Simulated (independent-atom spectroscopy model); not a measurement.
Calculated: specular X-ray reflectivity by Parratt recursion with Névot-Croce roughness and Henke factors; no beam divergence or background; θ is the grazing angle of incidence, not 2θ. Photon energy 8047.8 eV (λ = 1.5406 Å).

Question: A film of CuO lies on MgO (density 3.58 g/cm³, roughness 0.7 nm). What thickness, density and surface roughness give this curve?

```tsv
θ (°)	log₁₀ R
0.07	0.00
0.09	0.00
0.11	-0.01
0.13	-0.01
0.15	-0.01
0.17	-0.01
0.19	-0.01
0.21	-0.01
0.23	-0.02
0.25	-0.02
0.27	-0.03
0.29	-0.04
0.31	-0.07
0.33	-0.53
0.35	-0.63
0.37	-0.95
0.39	-1.36
0.41	-1.12
0.43	-1.32
0.45	-1.78
0.47	-1.67
0.49	-1.55
0.51	-1.75
0.53	-2.13
0.55	-2.09
0.57	-1.92
0.59	-2.00
0.61	-2.30
0.63	-2.49
0.65	-2.31
0.67	-2.24
0.69	-2.38
0.71	-2.67
0.73	-2.73
0.75	-2.56
0.77	-2.53
0.79	-2.68
0.81	-2.94
0.83	-2.95
0.85	-2.80
```

Answer: The curve was made with thickness 41 nm, density 5.45 g/cm³ and roughness 0.22 nm. In a fit the fringe spacing fixes the thickness, the fringe contrast, and the critical angle where the film's is the higher one, the density, and the decay at high angle the roughness. Three successive clear minima on this grid, from 0.63° to 0.83°, give λ/(2Δsin θ) ≈ 44 nm without a refraction correction.
